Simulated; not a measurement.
A scan (energy against volume; even scaling of the relaxed cell, symmetry kept) gave these values. Level of theory: PBEsol (plane waves to 420 eV, PAW, scalar-relativistic).

| Property | Value |
|---|---|
| Bulk modulus at fixed cell shape B₀ (third-order Birch-Murnaghan fit) | 430 GPa |
| Pressure derivative B₀′ (fit) | 4.5 |
| Equilibrium volume of the fit | 11.39 Å³/atom |

Q: Of these crystals, all scanned alike, which one is it?
A. SiO₂ (space group I4/mmm)
B. GaAs (space group P4/mmm)
C. Re₂C (space group P6_3/mmc)

A: C, Re₂C (space group P6_3/mmc). The others have, for the bulk modulus at fixed cell shape: GaAs 74.5 GPa, SiO2 132 GPa

All were relaxed with their symmetry unable to fall. Re2C is run without spin polarisation. Spin-orbit coupling is left out. The relaxation of GaAs began in Pmm2 and ended in this group. This structure of GaAs comes from the Materials Project and wasn't matched to a measured cell, so whether it has been observed is unchecked; the measured ambient cells at hand have space group No. 216. This structure of Re2C comes from the Materials Project and wasn't matched to a measured cell, so whether it has been observed is unchecked. This structure of SiO2 comes from the Materials Project and wasn't matched to a measured cell, so whether it has been observed is unchecked; the measured ambient cells at hand have space group No. 92 or 136 or 152 or 180. With the shape held, the modulus is that of even scaling; a crystal free to change shape is softer.

(A scan under strain: stresses follow from slopes of the energy per volume, elastic moduli from its curvatures.)
